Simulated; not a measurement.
A starting guess for YbSi2:

```yaml
crystal:
  lattice:
    - [0.00000, 3.38104, 3.38104]
    - [3.38104, 0.00000, 3.38104]
    - [3.38104, 3.38104, 0.00000]
  atoms:
    - { symbol: Yb, position: [0.00000, 0.00000, 0.00000], spin: 1.0 }
    - { symbol: Si, position: [0.25000, 0.25000, 0.25000] }
    - { symbol: Si, position: [0.75000, 0.75000, 0.75000] }
```

### Question
What pressure does plane-wave PAW PBE find here?

### Answer
-5.4 GPa.

### Question
Cell and atoms are relaxed under the start's symmetry. What changes?

### Answer
The volume shrinks by 12.8 % and the energy changes by -62 meV/atom; space group Fm-3m. Structure at the end of this first relaxation, on a coarse k-mesh:
```yaml
crystal:
  lattice:
    - [0.00000, 3.23026, 3.23026]
    - [3.23026, 0.00000, 3.23026]
    - [3.23026, 3.23026, 0.00000]
  atoms:
    - { symbol: Yb, position: [0.00000, 0.00000, 0.00000] }
    - { symbol: Si, position: [0.25000, 0.25000, 0.25000] }
    - { symbol: Si, position: [0.75000, 0.75000, 0.75000] }
```

A made-up cell: these elements were put on the sites of a structure type; neither database checked (COD, Materials Project) lists it. COD files the formula under space group No. 191, so this cell is another polymorph or a model. Whether it is the stable phase at ambient conditions was not checked. The PBE relaxation kept the symmetry of its start; its stability against distortions is not shown here. The workflow began spin-polarised and lost its moments. The 4f shell is in the valence. No Hubbard U is applied. Spin–orbit coupling is left out wherever it is not named.

Potentials: the later of the program's two PAW sets.
